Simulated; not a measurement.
## What moves the field gradients of Cs2PaF7?

Cell of run 1: a refined structure from the COD, atoms as given.

```cif
data_Cs2PaF7
_symmetry_space_group_name_H-M 'C2/c'
_symmetry_Int_Tables_number 15
_cell_length_a 14.4439
_cell_length_b 7.2533
_cell_length_c 8.2150
_cell_angle_alpha 90.000
_cell_angle_beta 122.870
_cell_angle_gamma 90.000
loop_
_atom_site_label
_atom_site_type_symbol
_atom_site_symmetry_multiplicity
_atom_site_Wyckoff_symbol
_atom_site_fract_x
_atom_site_fract_y
_atom_site_fract_z
Cs Cs 8 f 0.1697 0.0127 0.1198
Pa Pa 4 e 0.5000 0.9729 0.2500
F7 F 8 f 0.5682 0.1205 0.5719
F11 F 8 f 0.6054 0.2032 0.2868
F15 F 8 f 0.3373 0.8813 0.0301
F19 F 4 e 0.5000 0.6682 0.2500
```

One atom of each set is listed; the run and its k-mesh use a cell of 20 atoms with edges of 8.08, 8.08, 8.21 Å.

Relaxed positions (PBE, cell held):

Cs (0.1699, 0.0126, 0.1184)
Pa (0.5000, 0.9707, 0.2500)
F7 (0.5700, 0.1232, 0.5754)
F11 (0.6057, 0.2038, 0.2882)
F15 (0.3358, 0.8799, 0.0256)
F19 (0.5000, 0.6631, 0.2500)

All runs are DFT with the program (plane waves and PAW, scalar-relativistic unless spin–orbit coupling is named, Γ-centred meshes, Fermi–Dirac smearing where given) in this cell.

Run 1: PBE, atoms as given; 420 eV, 4×4×3 k-points, smearing 0.02 eV.
Run 2: PBE, atoms relaxed; 420 eV, 4×4×3 k-points, smearing 0.02 eV.
Run 3: r2SCAN, at the relaxed atoms; 500 eV, 4×4×3 k-points, smearing 0.02 eV.
Run 4: PBE with spin–orbit coupling, at the relaxed atoms; 420 eV, 4×4×3 k-points, smearing 0.02 eV.

Question: What does each run give, and what moves the gradients most?

Answer: 

```tsv
run	Cs V_zz (η)	Pa V_zz (η)	F15 V_zz (η)	F19 V_zz (η)
1	-3.98 (0.98)	50.4 (0.43)	3.45 (0.67)	4.17 (0.47)
2	4.32 (0.96)	50.1 (0.46)	3.70 (0.60)	4.34 (0.38)
3	-4.47 (0.98)	51.0 (0.46)	3.89 (0.60)	4.59 (0.39)
4	4.32 (0.96)	51.2 (0.45)	3.77 (0.59)	4.39 (0.38)
```

V_zz in 10²¹ V/m²; 4 of the 6 sets of like atoms are followed. Against run 1, the gradient tensors on these sites move by at most 3.34 in run 2 (Pa), 3.47 in run 3 (Pa), 2.93 in run 4 (Pa). Taken one at a time, the positions of the atoms (as given or relaxed) move the tensors on these sites by up to 3.34 (largest principal value of the change, on Pa), spin–orbit coupling by 1.18 (Pa), the functional (r2SCAN with its higher cutoff) by 0.92 (Pa). On some sites the largest principal value moves to another axis from run to run, and the sign of V_zz can flip with it. On Cs η is near 1, so the change of sign is little more than a relabelling of axes.

In run 1 the atoms aren't at the calculated equilibrium (largest force 0.43 eV/Å).

Time and hardware: 4 timed runs behind this (inputs of 20 atoms) needed 70 s to 13 min of wall time each, on one thread of Arm Neoverse V2. Launch command: `dft run input.yaml --threads 1 --pin off --max-ram 3072MiB --backend cpu --events-out ev --progress --plain --runs-dir out`. The hosts were shared with other jobs. The program was a development build.
